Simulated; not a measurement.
Here is the system:

Sc4N3O:
```yaml
crystal:
  lattice:
    - [4.44682, 0.00000, 0.00000]
    - [0.00000, 4.44682, 0.00000]
    - [0.00000, 0.00000, 4.44682]
  atoms:
    - { symbol: Sc, position: [0.00000, 0.50000, 0.50000] }
    - { symbol: Sc, position: [0.00000, 0.00000, 0.00000] }
    - { symbol: Sc, position: [0.50000, 0.50000, 0.00000] }
    - { symbol: Sc, position: [0.50000, 0.00000, 0.50000] }
    - { symbol: O, position: [0.50000, 0.50000, 0.50000] }
    - { symbol: N, position: [0.50000, 0.00000, 0.00000] }
    - { symbol: N, position: [0.00000, 0.50000, 0.00000] }
    - { symbol: N, position: [0.00000, 0.00000, 0.50000] }
```

This is the PBEsol-relaxed structure.

Q: All from the unnamed program at the PBEsol level (PAW), unless another level is named. Estimate the Young's modulus.

A: 388 GPa.

Q: Next, the highest zone-centre frequency?

A: 523 cm⁻¹.

Space group Pm-3m. The start of the workflow was typed in or built on a structure type; neither database checked (COD, Materials Project) lists it. Its standing as an ambient phase is unchecked. The cell was relaxed with PBEsol under the symmetry of its start; its stability against distortions is not shown here. The run is not spin-polarised. With an odd number of electrons in the cell and no spin polarisation, the count alone makes it a metal. As this level gives no gap, phonon frequencies hold no LO–TO term and depend on the k-mesh and smearing (Fermi–Dirac, 0.1 eV here).

Potentials: the earlier of the program's two PAW sets. The files were generated under PBE; for other functionals the program regenerates the frozen cores, and for LDA and PBEsol the local potential too.
